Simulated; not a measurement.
The end point of a relaxation of ZnCu2SnSe4. Space group I-42m (No. 121), AFLOW prototype A2BC4D_tI16_121_d_a_i_b (H2_6, as in FeCu2SnS4). All values below come from PBE (plane waves to 420 eV, PAW, scalar-relativistic).

Space group I-42m (No. 121); a = b = 5.7646 Å, c = 11.5224 Å, α = β = γ = 90.00°

```json
[
 {"atom": "Cu", "site": "4d", "symmetry": "-4..", "x": "0.0000", "y": "0.5000", "z": "0.2500"},
 {"atom": "Zn", "site": "2a", "symmetry": "-42m", "x": "0.0000", "y": "0.0000", "z": "0.0000"},
 {"atom": "Se", "site": "8i", "symmetry": "..m", "x": "0.2595", "y": "0.2595", "z": "0.3647"},
 {"atom": "Sn", "site": "2b", "symmetry": "-42m", "x": "0.0000", "y": "0.0000", "z": "0.5000"}
]
```
(The calculation used a cell of 8 atoms; values per cell refer to that cell.)

For ZnCu2SnSe4, the volume per atom comes out as 23.93 Å³. The density comes out as 5.44 g/cm³, the shortest distances is Cu–Se 2.43 Å; Se–Zn 2.51 Å; Se–Sn 2.63 Å and the k-mesh comes out as 12×12×12.

No spin polarisation in the result.

The run could not lose the symmetry of its start.

The first start was generated by placing the elements on the sites of a structure type. A measured structure of ZnCu2SnSe4 has the same space group, I-42m (No. 121); the sites were not compared with it. Another known form has space group No. 82.
